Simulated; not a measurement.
hypothetical Ag (diamond)

Space group Fd-3m, origin choice 1 (No. 227); a = 6.0383 Å, b = 6.0383 Å, c = 6.0383 Å, α = 90.00°, β = 90.00°, γ = 90.00°

| atom | site | symmetry | x | y | z |
|---|---|---|---|---|---|
| Ag | 8a | -43m | 0.0000 | 0.0000 | 0.0000 |
(The calculation used a cell of 2 atoms; values per cell refer to that cell.)

The relaxed cell is deformed in two ways at once: its volume V is scaled, and at that volume it is stretched along z (the c axis of the conventional cell) so that c/a changes. Fractional atomic positions are held.

The numbers are results of PBEsol (plane waves to 420 eV, PAW, scalar-relativistic), not measurements. k mesh 13×13×13 (Γ-centred), Fermi-Dirac smearing 0.05 eV. Energies are smeared free energies. Compression counts positive. With partly filled bands, the response to shear is sensitive to the k mesh, so small differences along c/a are uncertain. Ag was placed on the diamond prototype; in this space group it isn't among the measured cells at hand, so it is a hypothetical phase, unless it forms under other conditions; the measured ambient cells at hand have space group No. 225. Ag was relaxed with its symmetry unable to fall, and the starting cell is no minimum: at V/V₀ = 1.000 the energy falls whether c/a grows or shrinks. The lowest place lies on the edge of the grid, so it is no minimum either, and lower energies may lie beyond. ΔE is measured from the relaxed starting cell.

ΔE (meV/atom), with V/V₀ across and (c/a)/(c/a)₀ down:

```csv
(c/a)/(c/a)₀ \ V/V₀,0.920,0.947,0.973,1.000,1.027,1.053,1.080
0.880,9,-4,-10,-11,-6,3,15
0.920,19,5,-3,-4,-1,7,18
0.960,26,10,1,-1,2,9,19
1.000,28,11,3,0,2,9,19
1.040,26,10,2,-1,2,9,19
1.080,21,6,-2,-4,-1,7,17
1.120,12,-2,-8,-9,-5,3,15
```

P (GPa), with V/V₀ across and (c/a)/(c/a)₀ down:

| (c/a)/(c/a)₀ \ V/V₀ | 0.920 | 0.947 | 0.973 | 1.000 | 1.027 | 1.053 | 1.080 |
|---|---|---|---|---|---|---|---|
| 0.880 | 3.7 | 2.0 | 0.6 | -0.5 | -1.5 | -2.3 | -3.0 |
| 0.920 | 4.1 | 2.4 | 1.0 | -0.2 | -1.2 | -2.1 | -2.7 |
| 0.960 | 4.3 | 2.6 | 1.1 | -0.1 | -1.1 | -1.9 | -2.6 |
| 1.000 | 4.4 | 2.7 | 1.2 | 0.0 | -1.0 | -1.9 | -2.6 |
| 1.040 | 4.3 | 2.6 | 1.2 | 0.0 | -1.1 | -1.9 | -2.6 |
| 1.080 | 4.1 | 2.4 | 1.0 | -0.2 | -1.2 | -2.0 | -2.7 |
| 1.120 | 3.8 | 2.2 | 0.8 | -0.4 | -1.4 | -2.2 | -2.9 |

What the scan shows:

```
Item                                                                  Result
-------------------------  -------------------------------------------------
Lowest place on the grid   V/V₀ = 1.000, (c/a)/(c/a)₀ = 0.880 (-11 meV/atom)
Highest place on the grid   V/V₀ = 0.920, (c/a)/(c/a)₀ = 1.000 (28 meV/atom)
```

(Under strain, the slope of the energy per volume gives the stress and its curvature an elastic modulus.)
